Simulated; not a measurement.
**Ac3Ir (antiAuCu3 structure)**

Method: PBEsol, scalar-relativistic; no spin polarisation; PAW, 600 eV, Γ-centred 6×6×6 mesh, 0.05 eV Gaussian smearing; PAW files: the program's generated set soft_2.

```cif
data_structure
_symmetry_space_group_name_H-M 'Pm-3m'
_symmetry_Int_Tables_number 221
_cell_length_a 4.9816
_cell_length_b 4.9816
_cell_length_c 4.9816
_cell_angle_alpha 90.000
_cell_angle_beta 90.000
_cell_angle_gamma 90.000
_cell_volume 123.63
loop_
_atom_site_label
_atom_site_type_symbol
_atom_site_symmetry_multiplicity
_atom_site_Wyckoff_symbol
_atom_site_fract_x
_atom_site_fract_y
_atom_site_fract_z
_atom_site_occupancy
Ac1 Ac 3 c 0.00000 0.50000 0.50000 1
Ir1 Ir 1 a 0.00000 0.00000 0.00000 1
```

The structure was built from a prototype; whether the compound forms in it isn't claimed.

The cell above was scaled in volume, its shape and atoms being fixed by the lattice's symmetry. Energies are counted from the cell above.

At this volume the pressure is -0.10 GPa.

| V (Å³/atom) | ΔE (meV/atom) | P from the stress (GPa) |
| --- | --- | --- |
| 29.671 | 7.77 | 2.12 |
| 30.289 | 1.77 | 0.95 |
| 30.907 | 0.00 | -0.10 |
| 31.525 | 2.03 | -1.05 |
| 32.143 | 7.55 | -1.93 |

Task: Do the energies and the pressures agree? Compare −ΔE/ΔV between neighbouring points (1 meV/Å³ = 0.1602 GPa) with the mean of their pressures.

Result: 
```tsv
interval (Å³/atom)	−ΔE/ΔV (GPa)	mean P (GPa)
29.67 to 30.29	1.6	1.5
30.29 to 30.91	0.5	0.4
30.91 to 31.53	-0.5	-0.6
31.53 to 32.14	-1.4	-1.5
```
They differ by 0.06 GPa at most.

Task: What do the two routes give for V0, B0 and B0′?

Result: A third-order Birch–Murnaghan fit of the energies: V0 = 30.88 Å³/atom, B0 = 50 GPa, B0′ = 3.7. A polynomial of P in ln V, with B = −dP/d ln V at P = 0: V0 = 30.85 Å³/atom, B0 = 50 GPa, B0′ = 3.8.

B0·V0 = 49.7 GPa × 30.88 Å³ = 9.57 eV/atom sets the scale: near the minimum ΔE ≈ ½ B0 V0 x², with x = V/V0 − 1, and a pressure of 0.5 GPa squeezes the volume by about 1 %. At the ends of the curve: x = −3.9 % predicts 7.3 meV/atom and the run gives 7.8; x = +4.1 % predicts 8.1 meV/atom and the run gives 7.5. Compression costs more and expansion less than the parabola says, since the crystal stiffens as it shrinks; B0′ measures that.

Scalar-relativistic only: spin–orbit splittings of the heavy atoms' levels are missing. A displaced or strained copy of the relaxed cell lay 3.8 meV/atom lower, so the structure isn't a true minimum at this level, unless the mesh, which matters in a metal, makes it so.

Cost: 7 of the runs behind this (PBEsol single point; inputs of 4 atoms) needed 8.3 to 31 s of wall time each (median 9.8 s), on 4 threads (processor not recorded). The program was a development build.
